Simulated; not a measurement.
## SmTi₂C and its competing phases

These are results of DFT PBE, scalar-relativistic, plane waves, PAW, and for the lanthanide a 4f-in-core norm-conserving potential, in the program, not measurements. Settings: cutoffs of 420 to 690 eV as the potentials ask, Γ-centred meshes spaced at most about 0.3 Å⁻¹, and about 0.25 Å⁻¹ or finer for metals (2π included), Gaussian smearing. No spin polarisation.

Formation energies are uncorrected and refer to the elements' standard structures at the same level.

Temperature and zero-point effects are left out. The reference form of C is held partly by dispersion forces, which this level lacks.

The competitors are the elements and 6 reference phases of this chemical system (from databases or known types: Sm2C, Sm2C3, Ti2C, Ti3C2, Ti8C5, TiC), relaxed at the same level; some compounds that the Crystallography Open Database lists (SmC10) aren't among them, so the margin is a lower bound.

The candidate was reached from: ZnGeAs2 type (P-4m2).

```yaml
crystal:
  lattice:
    - [3.93972, 0.00000, 0.00000]
    - [0.00000, 3.93972, 0.00000]
    - [0.00000, 0.00000, 5.82505]
  atoms:
    - { symbol: Sm, position: [0.50000, 0.50000, 0.00000] }
    - { symbol: Ti, position: [0.50000, 0.00000, 0.57251] }
    - { symbol: Ti, position: [0.00000, 0.50000, 0.42749] }
    - { symbol: C, position: [0.00000, 0.00000, 0.50000] }
```

The lowest competing mixture at this composition:

```tsv
phase	space group	source	share of atoms	ΔE_f (eV/atom)
Sm	-	element	0.2500	0.000
Ti2C	Fd-3m (No. 227)	Materials Project	0.7500	-0.664
```

Task: What are the hull's energy here, the candidate's formation energy and its margin?

Result: The hull lies at -0.498 eV/atom, the weighted sum of the last column. The candidate has 0.413 eV/atom, which is at least 0.91 eV/atom above it. The candidate matches no cell in the subsets of the Crystallography Open Database and the Materials Project at hand. The margin is far too high for a likely synthesis.

The lanthanide is trivalent by construction, without f bands, f moments or other valences. The reference runs of the other elements, and any phases without the lanthanide, used 420 eV, which shifts energies against them by under 10 meV/atom. The lanthanide's reference is the lowest of its hcp, dhcp and fcc cells.
